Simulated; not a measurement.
An unnamed-code run. Input:

Unnamed-code input:
```yaml
crystal:
  lattice:
    - [5.8148828853, 0.0, 0.0]
    - [0.0, 3.4441914503, 0.0]
    - [0.0, 0.0, 5.9083385263]
  atoms:
    - { symbol: Be, position: [0.1438505411, 0.25, 0.4041456972] }
    - { symbol: Be, position: [0.3561494589, 0.75, 0.9041456972] }
    - { symbol: Be, position: [0.8561494589, 0.75, 0.5958543028] }
    - { symbol: Be, position: [0.6438505411, 0.25, 0.0958543028] }
    - { symbol: S, position: [0.7785448046, 0.25, 0.4176746064] }
    - { symbol: S, position: [0.7214551954, 0.75, 0.9176746064] }
    - { symbol: S, position: [0.2214551954, 0.75, 0.5823253936] }
    - { symbol: S, position: [0.2785448046, 0.25, 0.0823253936] }
kpoints:
  mp_grid: { grid: [5, 8, 5] }
basis: { xc_grid: 2 }
hamiltonian:
  xc: lda
  pseudopotentials: { paw: { folder: ./paw }, kind: paw }
scf:
  occupations: { method: gaussian, width: 0.01 }
relax:
  f_tol: 0.002
  max_steps: 60
  cell: { stress_tol: 0.015 }
output: { eigenvalues: true }
```

Output (shortened):

```
Relaxation: its limit of steps is 60 (relax.max_steps)
Pseudopotentials: kind: paw
Pseudopotential: Be, paw, valence charge 2
Pseudopotential: S, paw, valence charge 6
Functional definition: SPW92
Crystal: 8 atoms, lattice volume = 118.330 Å³
Basis set: ecut = 420 eV, 2291 PW (Γ), exchange–correlation on 80×48×80 points (8 copies of the dense FFT grid, shifted against one another)
Bands: 24, of which v1, the nominal top of the filled ones, is band 16 counted from 1 (15 counted from 0)
Symmetry: 8 space group operations
Space group: Pnma (ITA 62), of the structure as read, at distance tolerance 4.9e-5 Å
k-points: 45 of 200
PAW frozen core: Be, regenerated for the run's functional, and the local potential with it
PAW frozen core: S, regenerated for the run's functional, and the local potential with it
Initial density: superposition of atomic densities (chi_scale 0.1, normalization cell, long waves kept (reshape's long-wave potential 0.00 eV rms))
Initial wavefunctions: pseudopotential atomic-orbital guess
Eigensolver: davidson
Functional: x = slater, c = lda
all-band conjugate gradients solve this SCF's bands
SCF 1 converged in 7 iterations: F = -3839.074249 eV  dr2 = 8.98e-9
relax step   1: F+E_penalty+E_count = -3839.07424928 eV  Δ(F+E_penalty+E_count) = +0.000e0 eV  max|allowed force component| = 2.230e-3 eV/Å  Δτ_max = 0.0000 Å  P = -0.007 GPa  Ω = 118.330 Å³  (7 SCF iters, dr2 threshold 1.00e-7 eV, accepted)
density extrapolation: transplant  |δρ|_rms = 3.361e-2 e/Å³  SAD shift = 2.980e-4 e/Å³
Crystal: 8 atoms, lattice volume = 118.299 Å³
Initial density: handed on by an earlier stage of this run
Initial wavefunctions: those handed on with the density
SCF 2 converged in 4 iterations: F = -3839.074262 eV  dr2 = 6.58e-10
relax step   2: F+E_penalty+E_count = -3839.07426207 eV  Δ(F+E_penalty+E_count) = -1.279e-5 eV  max|allowed force component| = 1.860e-3 eV/Å  Δτ_max = 0.0006 Å  P = -0.002 GPa  Ω = 118.299 Å³  energy of the carried Pulay correction = +5.555e-6 eV  (4 SCF …
density extrapolation: transplant  |δρ|_rms = 3.361e-2 e/Å³  SAD shift = 1.085e-3 e/Å³
Crystal: 8 atoms, lattice volume = 118.219 Å³
SCF 3 converged in 7 iterations: F = -3839.074284 eV  dr2 = 7.24e-13
relax step   3: F+E_penalty+E_count = -3839.07428432 eV  Δ(F+E_penalty+E_count) = -2.224e-5 eV  max|allowed force component| = 9.493e-4 eV/Å  Δτ_max = 0.0024 Å  P = +0.005 GPa  Ω = 118.219 Å³  energy of the carried Pulay correction = +1.998e-5 eV  (7 SCF iters, accepted)
Crystal: 8 atoms, lattice volume = 118.219 Å³
Initial wavefunctions: pseudopotential atomic-orbital guess (no wavefunctions were taken with the density)
SCF 4 converged in 7 iterations: F = -3839.074268 eV  dr2 = 4.16e-12
relax step   4: F+E_penalty+E_count = -3839.07426772 eV  Δ(F+E_penalty+E_count) = +1.659e-5 eV  max|allowed force component| = 9.488e-4 eV/Å  Δτ_max = 0.0000 Å  P = +0.005 GPa  Ω = 118.219 Å³  stress off target by 1.36e-2 GPa  SCF on the basis re-selected at …
SCF converged after 7 iterations
Free energy (F): -3839.074268 eV
Harris-Foulkes:  -3839.074268 eV  (|F-HF|=1.82e-12)
Internal energy: -3839.074268 eV  (E = F + TS)
E sigma→0 (E₀):  -3839.074268 eV
Fermi energy:    6.519564 eV
--- Per-component energies (eV) ---
  E_band       = -15.730909
  E_kinetic    = 514.387645
  E_local      = -555.968802  (includes V_loc(G=0)·N_el)
  E_nonlocal   = 158.083032
  E_hartree    = 166.887987
  E_xc         = -436.288173
  E_vxc        = -418.298935  (∫ρ·V_xc dr)
  E_paw        = -2525.810303  (= ΣΔE_a)
  E_vpaw       = -47.709828  (= ΣTr[D̂ρ^β])
  E_aug_tail   = -0.000002  (compensation charges beyond the density's cutoff)
  E_ewald      = -1161.099591
  E_core_change = 0.733939  (= ΣΔE_core)
  E_smearing   =  0.000000  (= −TS)
  E_closure    = 0.000000  (closes the sum)
  Σ components = -3839.074268   (vs F -3839.074268, Δ=0.00e0)
--- Forces (eV/Å), atoms counted from 1 ---
  atom   1  Be     0.00019732     0.00000000     0.00092049
  atom   2  Be    -0.00019732     0.00000000     0.00092049
  atom   3  Be    -0.00019732     0.00000000    -0.00092049
  atom   4  Be     0.00019732     0.00000000    -0.00092049
  atom   5  S      0.00082693     0.00000000     0.00094879
  atom   6  S     -0.00082693     0.00000000     0.00094879
  atom   7  S     -0.00082693     0.00000000    -0.00094879
  atom   8  S      0.00082693     0.00000000    -0.00094879
  max |Σ_I F_I| component: 4.34e-19 eV/Å
--- Stress (GPa, compression-positive) ---
       -0.002530       0.000000       0.000000
        0.000000       0.004723       0.000000
        0.000000       0.000000       0.013643
  P = ⅓ Tr σ = 0.0053 GPa (0.053 kbar)
  The stress holds the Pulay correction. Without it, at fixed plane waves, as pw.x and ABINIT print it: P = -0.0236 GPa
  The stress includes an estimate of the error left by incomplete SCF convergence (largest component 0.0000 GPa).
--- Band table (eV; the first three rows and the last of 45) ---
  k-point 0: bands = ["-9.0152", "-7.6745", "-7.3742", "-6.7652", "-0.9056", "-0.5893", "0.5287", "0.5883", "1.6672", "2.5233", "3.0468", "3.4405", "4.0234", "4.4449", "4.6434", "4.7961", "8.5637", "8.9069", "10.2116", "10.2601", "10.3311", "10.4124", "10.6980", "11.0145"]
  k-point 1: bands = ["-8.9220", "-7.8670", "-7.3092", "-6.7916", "-1.0330", "-0.0185", "0.2297", "0.8212", "1.7677", "2.8664", "2.8834", "3.4994", "3.5360", "3.9630", "4.5080", "4.6968", "8.5803", "8.8755", "10.3572", "10.3888", "10.6533", "10.8727", "11.0553", "11.2502"]
  k-point 2: bands = ["-8.6564", "-8.2675", "-7.1364", "-6.9278", "-0.8532", "-0.3777", "1.0159", "1.6344", "2.0526", "2.2535", "2.4627", "2.7373", "3.7991", "3.8028", "4.1724", "4.3631", "8.6445", "8.7626", "10.6038", "10.7548", "11.0802", "11.0992", "11.1258", "11.8019"]
  k-point 44: bands = ["-7.2745", "-7.2745", "-7.1415", "-7.1415", "-0.8806", "-0.8806", "-0.6257", "-0.6257", "1.9477", "1.9477", "2.3560", "2.3560", "2.9711", "2.9711", "3.4917", "3.4917", "9.0235", "9.0235", "9.3525", "9.3525", "10.2175", "10.2175", "10.6456", "10.6456"]
  band table: 24 of 24 bands, residual norms ≤ 1.0e-3 eV
--- Relaxed structure (3 steps of the walk, 3 accepted, 1 SCFs on fresh bases) ---
  F+E_penalty+E_count = -3839.07426772 eV   max|allowed force component| = 9.488e-4 eV/Å   (the final SCF, on the basis selected at the relaxed cell)
to start a new deck from the relaxed geometry:
  cell:  # Å, volume = 118.2188 Å³
    - [5.8095935811554655, 0.0, 0.0]
    - [0.0, 3.4443291986203706, 0.0]
    - [0.0, 0.0, 5.907940021894604]
  atoms:
    - { symbol: Be, position: [0.143772469740867, 0.25, 0.404018678394355] }
    - { symbol: Be, position: [0.3562275302591331, 0.75, 0.904018678394355] }
    - { symbol: Be, position: [0.8562275302591331, 0.75, 0.5959813216056449] }
    - { symbol: Be, position: [0.643772469740867, 0.25, 0.09598132160564496] }
    - { symbol: S, position: [0.7781376848373351, 0.25, 0.4179802417708965] }
    - { symbol: S, position: [0.7218623151626649, 0.75, 0.9179802417708964] }
    - { symbol: S, position: [0.22186231516266475, 0.75, 0.5820197582291035] }
    - { symbol: S, position: [0.2781376848373353, 0.25, 0.0820197582291035] }
```

Cost: roughly 40 core-seconds on shared cores.

The start of the workflow was typed in or built on a structure type; neither database checked (COD, Materials Project) lists it. COD files the formula under space group No. 216. Whether it is the stable phase at ambient conditions was not checked. The cell was relaxed with LDA under the symmetry of its start; whether a distortion lowers the energy is not shown.

Potentials: the earlier of the program's two PAW sets. The files were generated under PBE; for other functionals the program regenerates the frozen cores, and for LDA and PBEsol the local potential too.

The unnamed code is a plane-wave DFT program.
